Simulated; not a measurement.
An unnamed-code run. Input:

Unnamed-code input:
```yaml
crystal:
  lattice:
    - [3.75622, 0.0, 0.0]
    - [0.0, 3.75622, 0.0]
    - [0.0, 0.0, 3.75622]
  atoms:
    - { symbol: La, position: [0.0, 0.0, 0.0] }
    - { symbol: Zn, position: [0.5, 0.5, 0.5] }
kpoints:
  mp_grid: { grid: [11, 11, 11] }
hamiltonian:
  xc: r2scan
  pseudopotentials: { kind: paw }
scf:
  occupations: { method: gaussian, width: 0.1 }
relax:
  f_tol: 0.01
  max_steps: 60
  cell: { stress_tol: 0.008 }
output: { eigenvalues: true }
```

Output (shortened):

```
Relaxation: its limit of steps is 60 (relax.max_steps)
Pseudopotentials: kind: paw
Pseudopotential: La, paw, valence charge 11
Pseudopotential: Zn, paw, valence charge 12
Functional definition: r2SCAN
Crystal: 2 atoms, lattice volume = 52.997 Å³
Basis set: ecut = 500 eV, 1357 PW (Γ), exchange–correlation on 120×120×120 points (64 copies of the dense FFT grid, shifted against one another)
Bands: 16, of which v1, the nominal top of the filled ones, is band 12 counted from 1 (11 counted from 0)
Symmetry: 48 space group operations
Space group: Pm-3m (ITA 221), of the structure as read, at distance tolerance 3.8e-5 Å
k-points: 56 of 1331
PAW frozen core: La, regenerated for the run's functional
PAW frozen core: Zn, regenerated for the run's functional
Initial wavefunctions: pseudopotential atomic-orbital guess
Eigensolver: davidson
Functional: x = r2scan, c = r2scan; τ floored in thin density (d = 2e-4 eV/Å³)
all-band conjugate gradients solve this SCF's bands
SCF 1 converged in 9 iterations: F = -9591.008202 eV  dr2 = 5.84e-9
relax step   1: F+E_penalty+E_count = -9591.00820180 eV  Δ(F+E_penalty+E_count) = +0.000e0 eV  max|allowed force component| = 0.0 eV/Å  Δτ_max = 0.0000 Å  P = -0.117 GPa  Ω = 52.997 Å³  (9 SCF iters, dr2 threshold 1.00e-7 eV, accepted)
density extrapolation: transplant  |δρ|_rms = 2.437e-2 e/Å³  SAD shift = 2.758e-3 e/Å³
Crystal: 2 atoms, lattice volume = 52.852 Å³
Initial density: handed on by an earlier stage of this run
Initial wavefunctions: those handed on with the density
SCF 2 converged in 5 iterations: F = -9591.008277 eV  dr2 = 2.62e-8
relax step   2: F+E_penalty+E_count = -9591.00827678 eV  Δ(F+E_penalty+E_count) = -7.498e-5 eV  max|allowed force component| = 0.0 eV/Å  Δτ_max = 0.0000 Å  P = +0.016 GPa  Ω = 52.852 Å³  energy of the carried Pulay correction = +2.916e-5 eV  (5 SCF iters, dr2 …
density extrapolation: transplant  |δρ|_rms = 2.445e-2 e/Å³  SAD shift = 3.350e-4 e/Å³
Crystal: 2 atoms, lattice volume = 52.870 Å³
SCF 3 converged in 5 iterations: F = -9591.008274 eV  dr2 = 1.89e-10
relax step   3: F+E_penalty+E_count = -9591.00827414 eV  Δ(F+E_penalty+E_count) = +2.642e-6 eV  max|allowed force component| = 0.0 eV/Å  Δτ_max = 0.0000 Å  P = +0.000 GPa  Ω = 52.870 Å³  energy of the carried Pulay correction = +2.562e-5 eV  (5 SCF iters, dr2 …
Crystal: 2 atoms, lattice volume = 52.870 Å³
Initial wavefunctions: pseudopotential atomic-orbital guess (no wavefunctions were taken with the density)
SCF 4 converged in 6 iterations: F = -9591.008247 eV  dr2 = 2.86e-13
relax step   4: F+E_penalty+E_count = -9591.00824706 eV  Δ(F+E_penalty+E_count) = +2.708e-5 eV  max|allowed force component| = 0.0 eV/Å  Δτ_max = 0.0000 Å  P =  0.000 GPa  Ω = 52.870 Å³  stress off target by 1.78e-4 GPa  SCF on the basis re-selected at this …
SCF converged after 6 iterations
Stability not checked: this state was not tested for a lower state beside it, because too few of the mixer's solves of this state at the end of the SCF gave a …
Free energy (F): -9591.008247 eV
Harris-Foulkes:  -9591.008247 eV  (|F-HF|=3.64e-12)
Internal energy: -9590.997551 eV  (E = F + TS)
E sigma→0 (E₀):  -9591.002899 eV
Entropy (-TS):   -0.010696 eV (-5.348 meV/atom)
Fermi energy:    10.812988 eV
--- Per-component energies (eV) ---
  E_band       = -6.579078
  E_kinetic    = 322.129591
  E_local      = -2096.517039  (includes V_loc(G=0)·N_el)
  E_nonlocal   = 705.816096
  E_hartree    = 864.452143
  E_xc         = -256.295091
  E_vxc        = -214.669612  (∫ρ·V_xc dr)
  E_paw        = -7281.995120  (= ΣΔE_a)
  E_vpaw       = -463.761638  (= ΣTr[D̂ρ^β])
  E_aug_tail   = -0.000035  (compensation charges beyond the density's cutoff)
  E_vtau       = 11.519290  (kinetic-family band-sum trace: ∫τ·v_τ [+ j·A + Jᵃ·Aᵃ] dr)
  E_ewald      = -1848.473989
  E_core_change = -0.114106  (= ΣΔE_core)
  E_smearing   = -0.010696  (= −TS)
  E_closure    =  0.000000  (closes the sum)
  Σ components = -9591.008247   (vs F -9591.008247, Δ=0.00e0)
--- Forces (eV/Å), atoms counted from 1 ---
  atom   1  La     0.00000000     0.00000000     0.00000000
  atom   2  Zn     0.00000000     0.00000000     0.00000000
  max |Σ_I F_I| component: 0.0 eV/Å
--- Stress (GPa, compression-positive) ---
       -0.000178       0.000000       0.000000
        0.000000      -0.000178       0.000000
        0.000000       0.000000      -0.000178
  P = ⅓ Tr σ = -0.0002 GPa (-0.002 kbar)
  The stress holds the Pulay correction. Without it, at fixed plane waves, as pw.x and ABINIT print it: P = -0.0326 GPa
  The stress includes an estimate of the error left by incomplete SCF convergence (largest component  0.0000 GPa …
--- Band table (eV; the first three rows and the last of 56) ---
  k-point 0: bands = ["-23.2414", "-6.1843", "-6.1843", "-6.1843", "3.4738", "3.4738", "3.6367", "3.6367", "3.6367", "4.4282", "10.4562", "10.4562", "12.7643", "12.7643", "12.7643", "12.9537"]
  k-point 1: bands = ["-23.2358", "-6.2578", "-6.1782", "-6.1782", "3.4776", "3.4896", "3.6366", "3.6366", "3.6376", "4.5664", "10.4918", "10.5185", "12.6823", "12.7450", "12.7450", "12.9360"]
  k-point 2: bands = ["-23.2206", "-6.4483", "-6.1618", "-6.1618", "3.4880", "3.5312", "3.6363", "3.6363", "3.6401", "4.9561", "10.5370", "10.5932", "12.5200", "12.6649", "12.6649", "12.8832"]
  k-point 55: bands = ["-23.0398", "-6.7363", "-6.7337", "-6.7337", "3.6199", "3.6292", "3.6292", "3.7406", "3.7406", "8.0654", "8.5942", "8.5942", "9.7716", "12.9853", "12.9853", "12.9909"]
  band table: 16 of 16 bands, residual norms ≤ 1.0e-3 eV
--- Relaxed structure (3 steps of the walk, 3 accepted, 1 SCFs on fresh bases) ---
  F+E_penalty+E_count = -9591.00824706 eV   max|allowed force component| = 0.0 eV/Å   (the final SCF, on the basis selected at the relaxed cell)
to start a new deck from the relaxed geometry:
  cell:  # Å, volume = 52.8699 Å³
    - [3.7532108742149424, 0.0, 0.0]
    - [0.0, 3.7532108742149424, 0.0]
    - [0.0, 0.0, 3.7532108742149424]
  atoms:
    - { symbol: La, position: [0.0, 0.0, 7.772100145030649e-48] }
    - { symbol: Zn, position: [0.5, 0.5, 0.5] }
```

Cost: about 50 core-seconds (a rough figure) on shared cores.

The workflow started from a Materials Project entry (that database holds measured and hypothetical structures alike); the Crystallography Open Database files this formula in space group No. 221, but the cells were not matched. Its standing as an ambient phase is unchecked. The cell was relaxed with r²SCAN under the symmetry of its start; its stability against distortions is not shown here. Spin–orbit coupling is left out wherever it is not named.

Potentials: the later of the program's two PAW sets.

The unnamed code is a plane-wave DFT program.
